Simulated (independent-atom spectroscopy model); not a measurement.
X-ray reflectivity of Ru / Si

Simulated: specular X-ray reflectivity by Parratt recursion with Névot-Croce roughness and Henke factors; no beam divergence or background; θ is the grazing angle of incidence, not 2θ. Photon energy 8047.8 eV; layers from the top.

```
layer  density (g/cm³)  thickness (nm)  roughness of its top (nm)
   Ru            10.76            12.6                       0.69
   Si             2.33       substrate                       0.55
```

(θ (°), log₁₀ R): (0.100, -0.02), (0.150, -0.02), (0.200, -0.03), (0.250, -0.05), (0.300, -0.07), (0.350, -0.10), (0.400, -0.15), (0.450, -0.30), (0.500, -0.70), (0.550, -1.74), (0.600, -1.69), (0.650, -1.40), (0.700, -1.51), (0.750, -1.89), (0.800, -2.72), (0.850, -3.16), (0.900, -2.46), (0.950, -2.31), (1.000, -2.40), (1.050, -2.73), (1.100, -3.42), (1.150, -4.63), (1.200, -3.42), (1.250, -3.13), (1.300, -3.12), (1.350, -3.31), (1.400, -3.76), (1.450, -4.87), (1.500, -4.70), (1.550, -4.02), (1.600, -3.85), (1.650, -3.90), (1.700, -4.15), (1.750, -4.69), (1.800, -6.03), (1.850, -5.14), (1.900, -4.69), (1.950, -4.58), (2.000, -4.68), (2.050, -4.97)

The reflectivity stays below one half from 0.5° on. Away from its ends the grid shows 5 minima deeper than 0.02 in log₁₀ R, and log₁₀ R is -5.0 at 2.05°.
